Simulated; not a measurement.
The relaxed structure here is a generated cell of MgB2: the first start was made by a random draw of sites in a space group, and the end was not matched to a known phase here, so it may be hypothetical. Known forms of MgB2 include space group No. 191.

One starting cell of MgB₂ (a randomly generated symmetric cell of MgB2 (space group No. 139)) was relaxed twice with the program (plane waves, PAW, scalar-relativistic): with PBEsol at 420 eV and with PBE at 420 eV. The PBEsol result:

```xyz
9
Lattice="-2.3629 2.3629 3.6780 2.3629 -2.3629 3.6780 2.3629 2.3629 -3.6780" Properties=species:S:1:pos:R:3 pbc="T T T"
B      1.1815     1.1815     1.8390
B      1.1815     1.1815    -1.8390
B     -1.1815     1.1815     1.8390
B      1.1815    -1.1815     1.8390
B      0.0000     0.0000     0.9085
B      0.0000     0.0000     6.4474
Mg     0.0000     2.3629     0.0000
Mg     2.3629     0.0000     0.0000
Mg     0.0000     0.0000     3.6780
```

```json
[
 {"quantity": "space group", "PBEsol": "I4/mmm", "PBE": "I4/mmm"},
 {"quantity": "volume (Å³/atom)", "PBEsol": "9.13", "PBE": "[?]"},
 {"quantity": "a (Å)", "PBEsol": "4.726", "PBE": "[?]"},
 {"quantity": "c (Å)", "PBEsol": "7.356", "PBE": "[?]"},
 {"quantity": "gap (eV, no spin-orbit coupling)", "PBEsol": "0.00", "PBE": "[?]"}
]
```

What does PBE give for the same quantities?


- volume (Å³/atom), PBE: 9.30
- a (Å), PBE: 4.764
- c (Å), PBE: 7.378
- gap (eV, no spin-orbit coupling), PBE: 0.00

Both levels end in the same structure; PBE's volume is 1.9 % larger. Neither column is exact.

No spin polarisation in the result.

The run could not lose the symmetry of its start, so the end can be a saddle point.

The program is an electronic-structure code.
